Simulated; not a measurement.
Ca:
```cif
data_Ca
_chemical_formula_sum 'Ca1'
_space_group_name_H-M_alt 'P 1'
_space_group_IT_number 1
_cell_length_a 3.65154
_cell_length_b 3.65154
_cell_length_c 3.65154
_cell_angle_alpha 109.471
_cell_angle_beta 109.471
_cell_angle_gamma 109.471
loop_
_space_group_symop_operation_xyz
  'x, y, z'
loop_
_atom_site_label
_atom_site_type_symbol
_atom_site_fract_x
_atom_site_fract_y
_atom_site_fract_z
_atom_site_occupancy
Ca1 Ca 0.00000 0.00000 0.00000 1
```

Relaxed with DFT-LDA with PAW potentials. Indices refer to the conventional cell of Im-3m, a = 4.2164 Å, b = 4.2164 Å, c = 4.2164 Å, α = 90.00°, β = 90.00°, γ = 90.00°.

**Question.** Simulate the powder diffraction pattern (Co Kα, λ = 1.79026 Å; lines above 1 %) up to 2θ = 90°.

**Answer.** Simulated powder pattern, Co Kα, λ = 1.79026 Å (kinematic, ideal powder, no thermal factors, no anomalous dispersion; the 30 strongest lines at most, above 1 %, up to 2θ = 90°):

```
2θ (°)  d (Å)  I/Imax (%)    hkl
------  -----  ----------  -----
34.94   2.981         100  (110)
50.25   2.108          17  (200)
62.67   1.721          33  (211)
73.81   1.491         9.9  (220)
84.34   1.333          14  (310)
```

This is a known high-temperature phase of the composition, computed here at zero pressure and temperature. Symmetry was held in the LDA relaxation; its stability against distortions is not shown here.

Potentials: the earlier of the program's two PAW sets. The files were generated under PBE; for other functionals the program regenerates the frozen cores, and for LDA and PBEsol the local potential too.
